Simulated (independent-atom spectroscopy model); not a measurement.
Nd₄Sb₃: ion backscattering

Material: Nd₄Sb₃, density 7.522 g/cm³ (from a cell in the Crystallography Open Database). Calculated for a thin film: kinematic factor at the mean atomic weight, Rutherford cross section in the laboratory frame with L'Ecuyer screening, area = atoms × cross section. Energy loss, isotope splitting and nuclear resonances are left out, resolution is ideal, and atoms about as light as the ion give no peak.

Conditions: 2.3 MeV ⁴He ions, scattering angle 165°.

| energy (keV) | assignment | relative intensity | kinematic factor | cross section (b/sr) |
| --- | --- | --- | --- | --- |
| 2021 | Sb | 54.3 | 0.8787 | 2.61 |
| 2062 | Nd | 100.0 | 0.8966 | 3.61 |

Problem. How do the shares of the listed intensity compare with the atomic fractions?

Solution. Nd: 64.8 % of the intensity, 57.1 % of the atoms; Sb: 35.2 % of the intensity, 42.9 % of the atoms. The Rutherford cross section grows roughly as Z².
